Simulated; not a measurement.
The start is a generated trial cell of Ti in the bcc structure type. The cell and all atomic positions are relaxed at zero pressure with PBE (plane waves to 420 eV, PAW, scalar-relativistic). The first steps use a coarse 14×14×14 k-mesh.

Initial structure:
```
CELL_PARAMETERS angstrom
     -1.64028     1.64028     1.64028
      1.64028    -1.64028     1.64028
      1.64028     1.64028    -1.64028
ATOMIC_POSITIONS crystal
  Ti 0.00000 0.00000 0.00000
```

What pressure does the first self-consistent step give?

-2.3 GPa (negative: the cell is under tension).

How does the volume change?

-2.3 %, from 17.65 to 17.25 Å³/atom.

How do the shortest distances between atoms change?

The closest pairs of elements (up to four, under 3.6 Å), start → end: Ti–Ti 2.84 → 2.82 Å.

What does it relax into? Give the structure.


Space group Im-3m (No. 229); a = b = c = 3.256 Å, α = β = γ = 90.00°

```json
[
 {"atom": "Ti", "site": "2a", "symmetry": "m-3m", "x": "0.0000", "y": "0.0000", "z": "0.0000"}
]
```
(The calculation used a cell of 1 atom; values per cell refer to that cell.)

The space group stays Im-3m (No. 229) (the run could not lower it); the end is bcc (W type), with 1 atom in the primitive cell. Final values are on a 20×20×20 k-mesh of the relaxed cell. No spin polarisation in the result.

The run could not lower the symmetry of its start; a shaken copy of this end point relaxes with PBE to P6₃/mmc (No. 194), 0.11 eV/atom lower.
